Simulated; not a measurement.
An input:

Input:
```yaml
crystal:
  lattice:
    - [-1.5775, 1.5775, 1.5775]
    - [1.5775, -1.5775, 1.5775]
    - [1.5775, 1.5775, -1.5775]
  atoms:
    - { symbol: W, position: [0.0, 0.0, 0.0] }
kpoints:
  mp_grid: { grid: [15, 15, 15] }
hamiltonian:
  xc: r2scan
  dispersion: d4
  pseudopotentials: { kind: paw }
scf:
  occupations: { method: gaussian, width: 0.1 }
relax:
  f_tol: 0.02
  max_steps: 150
  cell: {}
output: { eigenvalues: true }
```

### Question
How many symmetry operations and irreducible k-points will the run report?

### Answer
48 operations, 120 of 3375 k-points.

### Question
With a cutoff of 500 eV, how many plane waves at Γ?

### Answer
381.

It took roughly 14 core-seconds on shared server cores.

Space group Im-3m (bcc (W type)). The cell was relaxed with r²SCAN+D4 under the symmetry of its start. No spin polarisation was allowed. The pairwise dispersion correction was not fitted to metals. Scalar-relativistic: spin–orbit coupling is off unless named, which matters more the heavier the elements.

Potentials: the later of the program's two PAW sets.

The program is a plane-wave DFT code.
